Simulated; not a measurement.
SiGe:
```
SiGe
1.0
    3.90074     0.00000     0.00000
   -1.95037     3.37814     0.00000
    0.00000     0.00000     6.44222
Si Ge
2 2
Direct
  0.66667   0.33333   0.87456
  0.33333   0.66667   0.37456
  0.66667   0.33333   0.50044
  0.33333   0.66667   0.00044
```

x, y and z are the axes in which the lattice vectors are written.

**Question.** Give the high-frequency dielectric tensor and the Born effective charge tensors of the independent atoms from DFPT, DFT-PBEsol with PAW potentials.

**Answer.** 
ε∞:
```
14.1  0.00  0.00
0.00  14.1  0.00
0.00  0.00  15.3
```
Z* of atom 1 (Si), rows: field, columns: displacement, in e:
```
0.14  0.00  0.00
0.00  0.14  0.00
0.00  0.00  0.16
```
Z* of atom 3 (Ge), rows: field, columns: displacement, in e:
```
-0.14   0.00   0.00
 0.00  -0.14   0.00
 0.00   0.00  -0.16
```

Space group P6_3mc (wurtzite). The workflow started from a Materials Project entry (that database holds measured and hypothetical structures alike); the Crystallography Open Database copy checked does not list it. Its standing as an ambient phase is unchecked. Symmetry was held in the PBEsol relaxation; its stability against distortions is not shown here. Scalar-relativistic: spin–orbit coupling is off unless named, which matters more the heavier the elements.

Potentials: the earlier of the program's two PAW sets. The files were generated under PBE; for other functionals the program regenerates the frozen cores, and for LDA and PBEsol the local potential too.
